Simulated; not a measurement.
SrGa₂H₂ in space group P-3m1 (No. 164; Sr on 1a, Ga on 2d, H on 2d), plane-wave PAW r²SCAN, all energies at zero smearing, with the estimated change up to a 700 eV cutoff added, with one set of potentials and settings (totals compare only within such a set). Cell of 5 atoms (1 Sr, 2 Ga, 2 H): -11170.130 eV.

```csv
element,reference phase,E (eV/atom)
Sr,"P6_3/mmc, 2 atoms in the cell",-3555.1144
Ga,"Cmce, 4 atoms in the cell",-3790.2689
H,"P2_12_12_1, 8 atoms in the cell",-15.9458
```

Formation energy per atom, worked out: (-11170.130 − 1×(-3555.1144) − 2×(-3790.2689) − 2×(-15.9458))/5 = -0.517 eV/atom (-50 kJ per mol of atoms), at 0 K, without zero-point energy or fitted corrections.

The workflow started from a Materials Project entry (that database holds measured and hypothetical structures alike); the Crystallography Open Database files this formula in space group No. 164, but the cells were not matched. Its standing as an ambient phase is unchecked. The r²SCAN relaxation kept the symmetry of its start; whether a distortion lowers the energy is not shown. The references are the lowest solids computed at this level, not always the standard phases (solids in place of the gases).

Potentials: the later of the program's two PAW sets.
